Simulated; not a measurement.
Relaxed-ion elastic tensor of Li$_{2}$O (anti-fluorite, space group No. 225) in GPa (Voigt order), PBE (plane waves, PAW); density 2.01 g/cm³, 8.25 Å³ per atom.

```
 203  17.9  17.9   0.0   0.0   0.0
17.9   203  17.9   0.0   0.0   0.0
17.9  17.9   203   0.0   0.0   0.0
 0.0   0.0   0.0  55.2   0.0   0.0
 0.0   0.0   0.0   0.0  55.2   0.0
 0.0   0.0   0.0   0.0   0.0  55.2
```

Task: Is the crystal mechanically stable?

Result: Yes: the smallest eigenvalue of C is 55.2 GPa.

Task: Work out the Voigt, Reuss and Hill averages.

Result: K_V = 79.5, K_R = 79.5, K_H = 79.5; G_V = 70.0, G_R = 65.7, G_H = 67.9 GPa.

Task: Give Young's modulus, Poisson's ratio, Pugh's ratio and the universal anisotropy index.

Result: E = 9KG/(3K + G) = 159 GPa; ν = 0.17; K/G = 1.17 (brittle by the Pugh limit of 1.75); A_U = 5G_V/G_R + K_V/K_R − 6 = 0.33.

Task: Estimate the sound speeds and the Debye temperature.

Result: v_l = √((K + 4G/3)/ρ) = 9210 m/s, v_t = √(G/ρ) = 5820 m/s, mean 6400 m/s; Θ = (h/k)(3n/4πV)^(1/3) v_m = 943 K.

Task: Give the Zener ratio and Young's modulus along [100], [110] and [111].

Result: A = 2C44/(C11 − C12) = 0.60; 1/E = S11 − 2(S11 − S12 − S44/2)Γ with Γ = 0, 1/4, 1/3 gives 200, 146, 134 GPa.

Space group Fm-3m (anti-fluorite). The cell was relaxed with PBE under the symmetry of its start; phonons on a q-mesh show no instability. The volume moved by -18 % from the start of the relaxation. The volume fell by over 15 % from the filed cell, which may lack light atoms or belong to other conditions.

Potentials: the later of the program's two PAW sets.
